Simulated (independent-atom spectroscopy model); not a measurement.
# Angle-resolved photoemission from 6.5 nm Al₂O₃ on InP

Calculated: angle-resolved photoelectron peak ratio of a uniform film on a substrate, with effective attenuation lengths from TPP-2M inelastic mean free paths (nominal band gaps) corrected for elastic scattering by the single-scattering albedo, Dirac-Hartree-Slater cross sections, magic-angle geometry in the dipole approximation. Angles are from the surface normal. Film Al₂O₃ (3.69 g/cm³) on InP (4.81 g/cm³), photon energy 9251.7 eV, peaks Al 1s (film) and In 2p3/2 (substrate).

Attenuation lengths: 13.0 nm for the film peak in the film, 9.73 nm for the substrate peak in the film and 8.48 nm in the substrate.

The ratio is R = R∞·[1 − exp(−d/(L_f cos θ))]/exp(−d/(L_s cos θ)), with L_f and L_s the first two lengths and R∞ = 0.4135 the ratio of the bulk signals, which holds the third.

| emission angle (°) | film/substrate ratio |
| --- | --- |
| 0 | 0.317 |
| 10 | 0.324 |
| 20 | 0.347 |
| 30 | 0.392 |
| 40 | 0.474 |
| 45 | 0.539 |
| 50 | 0.632 |
| 55 | 0.771 |
